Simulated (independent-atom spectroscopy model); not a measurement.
# X-ray reflectivity of Be / Si

Simulated: specular X-ray reflectivity by Parratt recursion with Névot-Croce roughness and Henke factors; no beam divergence or background; θ is the grazing angle of incidence, not 2θ. Photon energy 10000 eV; layers from the top.

| layer | density (g/cm³) | thickness (nm) | roughness of its top (nm) |
| --- | --- | --- | --- |
| Be | 1.73 | 41.9 | 0.12 |
| Si | 2.33 | substrate | 0.15 |

| θ (°) | log₁₀ R |
| --- | --- |
| 0.07 | 0.00 |
| 0.09 | 0.00 |
| 0.11 | 0.00 |
| 0.13 | 0.00 |
| 0.15 | -0.01 |
| 0.17 | -0.04 |
| 0.19 | -1.61 |
| 0.21 | -1.20 |
| 0.23 | -1.32 |
| 0.25 | -2.42 |
| 0.27 | -2.19 |
| 0.29 | -1.85 |
| 0.31 | -2.22 |
| 0.33 | -3.41 |
| 0.35 | -2.51 |
| 0.37 | -2.35 |
| 0.39 | -2.77 |
| 0.41 | -3.72 |
| 0.43 | -2.88 |
| 0.45 | -2.74 |
| 0.47 | -3.13 |
| 0.49 | -4.01 |
| 0.51 | -3.21 |
| 0.53 | -3.04 |
| 0.55 | -3.38 |
| 0.57 | -4.27 |
| 0.59 | -3.53 |
| 0.61 | -3.30 |
| 0.63 | -3.58 |
| 0.65 | -4.45 |
| 0.67 | -3.84 |
| 0.69 | -3.54 |
| 0.71 | -3.73 |
| 0.73 | -4.53 |
| 0.75 | -4.16 |
| 0.77 | -3.76 |
| 0.79 | -3.87 |
| 0.81 | -4.55 |
| 0.83 | -4.48 |
| 0.85 | -3.97 |

The reflectivity stays below one half from 0.19° on. Away from its ends the grid shows 9 minima deeper than 0.02 in log₁₀ R, and log₁₀ R is -4.0 at 0.85°.
